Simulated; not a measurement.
Task: Each is relaxed and computed with PBEsol (plane waves, PAW). Which is the only one with a gap?
(A) BN, rock salt
(B) BAs, CsCl type
(C) LuB2Os3, P6/mmm (B on 2c, Os on 3g, Lu on 1a)
(D) BP, P6_422 (B on 3c, P on 3d)

Result: A, BN, rock salt. BN: gap 1.28 eV (indirect); BP: metal; BAs: metal; LuB2Os3: metal. Constructed cells (a structure type filled with these elements, in neither database checked): BN, rock salt. Typed or built starts, not in the databases checked: BP, P6_422 (B on 3c, P on 3d); BAs, CsCl type. Not the usual ambient phase: BN, rock salt; BP, P6_422 (B on 3c, P on 3d); BAs, CsCl type. Standing as an ambient phase not checked: LuB2Os3, P6/mmm (B on 2c, Os on 3g, Lu on 1a). Unstable at this level: BN, rock salt; BAs, CsCl type. All cells were relaxed under the symmetry of their starts (and spin orders); stability against distortions was not tested throughout. Rows with no word on spin ran without spin polarisation. Spin–orbit coupling is left out wherever it is not named.

Potentials: the later of the program's two PAW sets.
